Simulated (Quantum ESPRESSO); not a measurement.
pw.x input (Quantum ESPRESSO 7.5; PBEsol, PseudoDojo standard norm-conserving files, scalar-relativistic):

```
&CONTROL
  calculation = 'scf'
  pseudo_dir = './pseudo'
  outdir = './out'
  tprnfor = .true.
  tstress = .true.
/
&SYSTEM
  ibrav = 0
  nat = 12
  ntyp = 2
  ecutwfc = 84.0
  ecutrho = 336.0
  occupations = 'smearing'
  smearing = 'fd'
  degauss = 0.002
  nbnd = 38
/
&ELECTRONS
  conv_thr = 1.2e-09
/
ATOMIC_SPECIES
O 15.9990 O.upf
Si 28.0850 Si.upf
CELL_PARAMETERS angstrom
  5.040710000000   0.000000000000   0.000000000000
  0.000000000000   6.980770000000   0.000000000000
  0.000000000000   0.000000000000   5.023150000000
ATOMIC_POSITIONS crystal
O   0.656370000000   0.300440000000   0.447840000000
O   0.343630000000   0.699560000000   0.947840000000
O   0.843630000000   0.800440000000   0.947840000000
O   0.156370000000   0.199560000000   0.447840000000
O   0.515700000000   0.948250000000   0.302560000000
O   0.484300000000   0.051750000000   0.802560000000
O   0.984300000000   0.448250000000   0.802560000000
O   0.015700000000   0.551750000000   0.302560000000
Si   0.045550000000   0.624830000000   0.999610000000
Si   0.954450000000   0.375170000000   0.499610000000
Si   0.454450000000   0.124830000000   0.499610000000
Si   0.545550000000   0.875170000000   0.999610000000
K_POINTS automatic
6 4 6 0 0 0
```

End of the output:

```

[...]
     the Fermi energy is     3.8334 ev
!    total energy              =    -298.82830391 Ry
     estimated scf accuracy    <          2.0E-10 Ry
     smearing contrib. (-TS)   =       0.00000000 Ry
     internal energy E=F+TS    =    -298.82830391 Ry
     The total energy is F=E-TS. E is the sum of the following terms:
     one-electron contribution =    -186.22720116 Ry
     hartree contribution      =     124.00661700 Ry
     xc contribution           =     -79.85034792 Ry
     ewald contribution        =    -156.75737182 Ry
     convergence has been achieved in  13 iterations
     Forces acting on atoms (cartesian axes, Ry/au):
     atom    1 type  1   force =    -0.00172971    0.00273223   -0.00190821
     atom    2 type  1   force =     0.00172971   -0.00273223   -0.00190821
     atom    3 type  1   force =     0.00172971    0.00273223   -0.00190821
     atom    4 type  1   force =    -0.00172971   -0.00273223   -0.00190821
     atom    5 type  1   force =     0.00034010   -0.00263933    0.00196405
     atom    6 type  1   force =    -0.00034010    0.00263933    0.00196405
     atom    7 type  1   force =    -0.00034010   -0.00263933    0.00196405
     atom    8 type  1   force =     0.00034010    0.00263933    0.00196405
     atom    9 type  2   force =    -0.00118758    0.00004551   -0.00005584
     atom   10 type  2   force =     0.00118758   -0.00004551   -0.00005584
     atom   11 type  2   force =     0.00118758    0.00004551   -0.00005584
     atom   12 type  2   force =    -0.00118758   -0.00004551   -0.00005584
     Total force =     0.010286     Total SCF correction =     0.000012
     Computing stress (Cartesian axis) and pressure
          total   stress  (Ry/bohr**3)                   (kbar)     P=       14.94
   0.00009758   0.00000000   0.00000000           14.35        0.00        0.00
   0.00000000   0.00010616   0.00000000            0.00       15.62        0.00
   0.00000000   0.00000000   0.00010103            0.00        0.00       14.86
```
In a gapped system the printed Fermi energy is only some level inside the gap.

Geometry of the Materials Project entry, not relaxed at this level.
